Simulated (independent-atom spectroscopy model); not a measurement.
# Microprobe k-ratios of YRhO₃

Material: YRhO₃, density 6.981 g/cm³ (from a DFT-relaxed cell). Simulated microprobe data: single-scattering Monte Carlo (8000 tracks, Dirac elastic cross sections, Joy-Luo stopping), k-ratios against notional pure-element standards, absorption on the way out, no fluorescence or Coster-Kronig feeding. H to Be give no line. Absorption of lines under 1 keV comes from tables that are poor there, so their k-ratios are uncertain by tens of per cent; lines near an edge of the matrix are ill-defined too.

Input settings:

```yaml
task: "epma"
elements: ["Y", "Rh", "O"]
counts: [1, 1, 3]
density: 6.981   # g/cm^3
beam_energy: 25.0   # keV
take_off_angle: 52.5   # deg
```

Beam 25 keV at normal incidence, take-off angle 52.5°.

```csv
line,mass share (%),k-ratio,k / mass fraction,escaping fraction,mean depth (nm)
Y Lα,37.1,0.320,0.86,0.62,590
Rh Lα,42.9,0.321,0.75,0.61,570
O Kα,20.0,0.0318,0.16,0.06,630
```

Run: 1.3 s of CPU time on 1 thread of Intel(R) Xeon(R) Processor @ 2.60GHz (shared host), peak memory 0.87 GiB. The time includes the standards where they had not yet been cached.
